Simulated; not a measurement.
A starting guess for Si2Ni:

```yaml
crystal:
  lattice:
    - [4.28252, 0.00000, 0.00000]
    - [-2.14126, 3.70877, 0.00000]
    - [0.00000, 0.00000, 4.63695]
  atoms:
    - { symbol: Ni, position: [0.00000, 0.00000, 0.00000] }
    - { symbol: Si, position: [0.33333, 0.66667, 0.50000] }
    - { symbol: Si, position: [0.66667, 0.33333, 0.50000] }
```

Spin-polarised; directions of the starting spins, atom by atom: ↑ 0 0.

Task: What pressure does PBE+D3(BJ) (plane waves, PAW) find here?

Result: -17.7 GPa.

Task: Cell and atoms are relaxed under the start's symmetry. What changes?

Result: The volume shrinks by 13.7 % and the energy changes by -264 meV/atom; space group P6/mmm. Structure at the end of this first relaxation, on a coarse k-mesh:
```yaml
crystal:
  lattice:
    - [3.99268, 0.00000, 0.00000]
    - [-1.99634, 3.45776, 0.00000]
    - [0.00000, 0.00000, 4.60596]
  atoms:
    - { symbol: Ni, position: [0.00000, 0.00000, 0.00000] }
    - { symbol: Si, position: [0.33333, 0.66667, 0.50000] }
    - { symbol: Si, position: [0.66667, 0.33333, 0.50000] }
```

A made-up cell: these elements were put on the sites of a structure type; neither database checked (COD, Materials Project) lists it. It is not the phase usual at ambient conditions (space group No. 225). The PBE+D3(BJ) relaxation kept the symmetry of its start; whether a distortion lowers the energy is not shown. The workflow began spin-polarised and lost its moments.

Potentials: the later of the program's two PAW sets.
